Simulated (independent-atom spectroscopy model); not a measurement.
Calculated thin-foil intensities (RBEB ionisation, xraylib yields and rates) for an ideal detector. Only a fixed set of main lines is modelled (Kα, Kβ; from Sc Lℓ, Lη, Lα, Lβ1-4,6,15, Lγ1-3; from Gd Mα and Mβ, which are rough), and Siegbahn partners within 80 eV are merged at their weighted mean. Lines under 0.5 % are left out. Conditions: 100 keV beam, spectrum up to 20 keV.

Q: Which composition gives this spectrum?

```csv
energy (keV),relative intensity
1.773,39.0
1.834,12.3
2.622,100.0
2.816,8.1
3.795,1.2
4.285,30.8
4.620,13.7
4.690,5.4
4.935,4.7
5.281,2.1
5.549,1.2
7.387,0.93
8.391,19.9
9.525,1.3
9.672,8.7
9.819,1.6
9.960,3.5
11.285,1.6
11.646,0.75
```

In this model the signal per atom, relative to the largest, is 1.00 for the peak at 1.773, 0.570 for the peak at 2.622, 0.526 for the peak at 4.285.

A. CsWCl₆
B. CsW₃Cl₉
C. Cs₃W₂Cl₉
D. Cs₂WCl₆

A: C. Assignments: 1.773 W Mα1,2, 1.834 W Mβ, 2.622 Cl Kα1,2, 2.816 Cl Kβ1,3, 3.795 Cs Lℓ, 4.285 Cs Lα1,2, 4.620 Cs Lβ1, 4.690 Cs Lβ3,4, 4.935 Cs Lβ2,15, 5.281 Cs Lγ1, 5.549 Cs Lγ2,3, 7.387 W Lℓ, 8.391 W Lα1,2, 9.525 W Lβ4, 9.672 W Lβ1, 9.819 W Lβ3, 9.960 W Lβ2,15, 11.285 W Lγ1, 11.646 W Lγ2,3. Intensity over signal per atom gives W 39.0/1.00 ≈ 39, Cl 100.0/0.570 ≈ 180, Cs 30.8/0.526 ≈ 58, in the ratio 2 : 9 : 3.
